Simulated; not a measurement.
InGaN₂:
```yaml
crystal:
  lattice:
    - [3.35931, 0.00000, 0.00000]
    - [-1.67965, 2.90925, 0.00000]
    - [0.00000, 0.00000, 5.50462]
  atoms:
    - { symbol: In, position: [0.00000, 0.00000, 0.99763] }
    - { symbol: Ga, position: [0.66667, 0.33333, 0.49549] }
    - { symbol: N, position: [0.66667, 0.33333, 0.14619] }
    - { symbol: N, position: [0.00000, 0.00000, 0.60230] }
```

Relaxed with r²SCAN.

Give charges and volumes of the independent atoms from Bader basins, with the unnamed program at the r²SCAN level (PAW).



| atom | Bader charge (e) | Bader volume (Å³) |
|---|---|---|
| In1 | +1.56 | 14.5 |
| Ga2 | +1.62 | 10.2 |
| N3 | -1.59 | 14.0 |
| N4 | -1.59 | 15.2 |

Space group P3m1. The workflow started from a Materials Project entry (that database holds measured and hypothetical structures alike); the Crystallography Open Database copy checked does not list it. Whether it is the stable phase at ambient conditions was not checked. The cell was relaxed with r²SCAN under the symmetry of its start; of distortions, only those at the zone centre were tested.

Potentials: the later of the program's two PAW sets.
